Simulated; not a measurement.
# NaAg$_{2}$: relaxation

The command:

```bash
dft run input.yaml --threads 2 --pin off --max-ram 3584MiB --backend cpu --events-out ev --progress --plain --runs-dir out
```

Input:

```yaml
crystal:
  lattice:
    - [0.00982366, 4.03031284, 4.12088509]
    - [3.99802606, 0.01970153, 4.11100621]
    - [4.03508112, 4.05749004, -0.01735353]
  atoms:
    - { symbol: Ag, position: [0.634711, 0.61987, 0.641803] }
    - { symbol: Ag, position: [0.121851, 0.635423, 0.631639] }
    - { symbol: Ag, position: [0.604082, 0.648354, 0.100516] }
    - { symbol: Ag, position: [0.644237, 0.056238, 0.67374] }
    - { symbol: Na, position: [0.983667, 0.030296, 0.954232] }
    - { symbol: Na, position: [0.226762, 0.271262, 0.237358] }
kpoints:
  mp_grid: { grid: [4, 4, 4], shift: [0.0, 0.5, 0.0] }
magnetization:
  spin_polarized: false
scf:
  occupations: { method: fermi_dirac }
  lower_state_search: "off"
hamiltonian:
  pseudopotentials: { kind: paw }
  xc: r2scan
basis:
  ecutwfc: 500
  fft_grid_basis: typed
relax:
  max_steps: 40
  cell: { p_target: 0.0 }
  f_tol: 0.03
output:
  forces: true
  stress: true
  eigenvalues: true
  bader: false
  populations: true
  elf: true
  write_potential: true
  volumetric_format: npy
  dos:
    e_range: [-12, 8]
    de: 0.05
    projected: { site_lists: { Ag: [Ag], Na: [Na] } }
  write_density: true
checkpoint:
  read: saved_state
```

Origin of the cell: a known structure type with other elements, at an estimated volume, so it need not be a known compound.

The smearing width isn't typed, so it takes its default of 0.1 eV.

The saved state is a converged single point of the same cell.

Steps («new basis» is an SCF on plane waves selected anew at the same cell):

```
step  ΔF (meV/atom)  max force component (eV/Å)  P (GPa)  volume (Å³)  SCF iterations   step was
   1            0.0                       2.703     1.33       133.49               7   accepted
   2         -143.5                       0.646    -0.56       127.37              10   accepted
   3         -175.8                       0.023    -0.27       124.85               9   accepted
   4         -176.2                       0.002     0.10       123.99               6   accepted
   5         -176.2                       0.000     0.00       124.23               5   accepted
   6         -175.8                       0.000    -0.02       124.23               6  new basis
```

Before:

Space group P1 (No. 1); the run's cell has a = 5.764 Å, b = 5.735 Å, c = 5.722 Å, α = 60.54°, β = 60.34°, γ = 58.93°. Shortest distances: Ag–Ag 2.42 Å, Ag–Na 3.00 Å, Na–Na 3.38 Å.

The relaxed structure.

Space group R-3m (No. 166); the run's cell has a = 5.512 Å, b = 5.694 Å, c = 5.512 Å, α = 61.06°, β = 60.00°, γ = 61.04°. Shortest distances: Ag–Ag 2.76 Å, Ag–Na 3.24 Å, Na–Na 3.40 Å.

```
CELL_PARAMETERS angstrom
0.00097 3.89642 3.89898
4.02568 -0.12821 4.02500
3.89669 3.89787 -0.00048
ATOMIC_POSITIONS crystal
Ag 0.61922 0.62690 0.62321
Ag 0.11922 0.62691 0.62322
Ag 0.61922 0.62691 0.12321
Ag 0.61921 0.12690 0.62322
Na 0.99469 0.00056 0.99864
Na 0.24375 0.25326 0.24778
```

| Item | Value |
| --- | --- |
| Free energy lowered by | 175.8 meV/atom |
| Volume change | -6.94 % |
| Final pressure | -0.02 GPa |
| Relaxation steps listed | 6 |
| Formation energy (elements under the same functional, gases as molecules, uncorrected) | -0.084 eV/atom |
| Gap on the mesh | none (metal) |

Caveats: the k mesh is coarse if the cell is a metal.

Time: 210 s of wall time on 2 CPU thread(s) of a shared host, from a saved density.
